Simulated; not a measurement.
BP:
```
BP
1.0
    0.00000     2.26010     2.26010
    2.26010     0.00000     2.26010
    2.26010     2.26010     0.00000
B P
1 1
Direct
  0.00000   0.00000   0.00000
  0.75000   0.75000   0.75000
```

Cartesian axes are those of the cell as given.

Task: Give the high-frequency dielectric tensor and the Born effective charge tensors of the independent atoms from DFPT, the unnamed program at the PBEsol level (PAW).

Result: 
ε∞:
```
9.30  0.00  0.00
0.00  9.30  0.00
0.00  0.00  9.30
```
Z* of atom 1 (B), rows: field, columns: displacement, in e:
```
-0.56   0.00   0.00
 0.00  -0.56   0.00
 0.00   0.00  -0.56
```
Z* of atom 2 (P), rows: field, columns: displacement, in e:
```
0.56  0.00  0.00
0.00  0.56  0.00
0.00  0.00  0.56
```

Space group F-43m (zinc blende). The PBEsol relaxation kept the symmetry of its start.

Potentials: the earlier of the program's two PAW sets. The files were generated under PBE; for other functionals the program regenerates the frozen cores, and for LDA and PBEsol the local potential too.
